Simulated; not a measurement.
Y5Si3:
```yaml
crystal:
  lattice:
    - [8.45100, 0.00000, 0.00000]
    - [-4.22550, 7.31878, 0.00000]
    - [0.00000, 0.00000, 6.38075]
  atoms:
    - { symbol: Y, position: [0.00000, 0.75648, 0.75000] }
    - { symbol: Y, position: [0.00000, 0.24352, 0.25000] }
    - { symbol: Y, position: [0.24352, 0.00000, 0.25000] }
    - { symbol: Y, position: [0.75648, 0.00000, 0.75000] }
    - { symbol: Y, position: [0.24352, 0.24352, 0.75000] }
    - { symbol: Y, position: [0.75648, 0.75648, 0.25000] }
    - { symbol: Y, position: [0.33333, 0.66667, 0.50000] }
    - { symbol: Y, position: [0.66667, 0.33333, 0.50000] }
    - { symbol: Y, position: [0.66667, 0.33333, 0.00000] }
    - { symbol: Y, position: [0.33333, 0.66667, 0.00000] }
    - { symbol: Si, position: [0.39441, 0.00000, 0.75000] }
    - { symbol: Si, position: [0.60559, 0.00000, 0.25000] }
    - { symbol: Si, position: [0.39441, 0.39441, 0.25000] }
    - { symbol: Si, position: [0.60559, 0.60559, 0.75000] }
    - { symbol: Si, position: [0.00000, 0.39441, 0.75000] }
    - { symbol: Si, position: [0.00000, 0.60559, 0.25000] }
```

Relaxed with PBE. Special points in fractions of this cell's reciprocal vectors: Γ (0.000, 0.000, 0.000); M (0.500, 0.000, 0.000); K (0.333, 0.333, 0.000); A (0.000, 0.000, 0.500); L (0.500, 0.000, 0.500); H (0.333, 0.333, 0.500).

**Question.** List the band energies nearest the Fermi level at these points for DFT-PBE with PAW potentials.

**Answer.** In eV from the Fermi level; about four levels below and three above (degenerate sets whole), none deeper than 8.9 eV; points with the same levels are listed once.

```csv
k,below,above
Γ,-0.33 -0.31 -0.25 -0.25,0.36 0.36 0.68
M,-0.71 -0.61 -0.28 -0.20,0.33 0.39 0.45
K,-0.33 -0.30 -0.30 -0.13,0.43 0.61 0.62 0.62
A,-0.02 -0.02 -0.02 -0.02,1.17 1.17 1.24 1.24
L,-0.92 -0.92 -0.19 -0.19,0.26 0.26 0.45 0.45
H,-0.91 -0.91 -0.14 -0.14,0.25 0.25 0.25 0.25
```

Space group P6_3/mcm. The first step of the workflow began from a Materials Project structure, measured or hypothetical; the Crystallography Open Database copy checked does not list it. Its standing as an ambient phase is unchecked. The PBE relaxation kept the symmetry of its start; its stability against distortions is not shown here. The run is not spin-polarised. Spin–orbit coupling is left out wherever it is not named.

Potentials: the earlier of the program's two PAW sets.
